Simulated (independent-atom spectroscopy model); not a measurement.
Calculated: angle-resolved photoelectron peak ratio of a uniform film on a substrate, with effective attenuation lengths from TPP-2M inelastic mean free paths (nominal band gaps) corrected for elastic scattering by the single-scattering albedo, Dirac-Hartree-Slater cross sections, magic-angle geometry in the dipole approximation. Angles are from the surface normal. Film BN (2.03 g/cm³) on MgO (3.58 g/cm³), photon energy 5414.7 eV, peaks N 1s (film) and Mg 1s (substrate).

Attenuation lengths: 10.5 nm for the film peak in the film, 8.87 nm for the substrate peak in the film and 7.19 nm in the substrate.

Problem. The model is R = R∞·[1 − exp(−d/(L_f cos θ))]/exp(−d/(L_s cos θ)), with L_f and L_s the lengths of the film and substrate peaks in the film, and R∞ = 0.1512 the ratio of the two bulk signals. How thick is the film?

```
emission angle (°)  film/substrate ratio
                 0                 0.718
                10                 0.743
                20                 0.827
                30                  1.01
                40                  1.38
                45                  1.71
                50                  2.27
                55                  3.27
```

Solution. d = 16 nm. At normal emission 1 − exp(−d/L_f) = 0.782 and exp(−d/L_s) = 0.165, which gives R ≈ 0.718.
